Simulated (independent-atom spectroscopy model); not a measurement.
Model calculation of the refractive index n = 1 − δ + i β from Henke atomic scattering factors, independent atoms; the tables cover 30 eV to 30 keV.

The intended calculation: Ba₇Al₄Ge₉, density 4.88 g/cm³, photon energy 6403.8 eV.

Question: This was typed. What does the program do?

```yaml
formula: Ba7Al4Ge9
density: 4.88   # g/cm3
photon_energy: 60000   # eV
```

Answer: It refuses the input: photon energy outside the tables. The typed 60000 eV is above 30 keV. The sound input gives δ = 1.992e-05 and β = 2.967e-06.
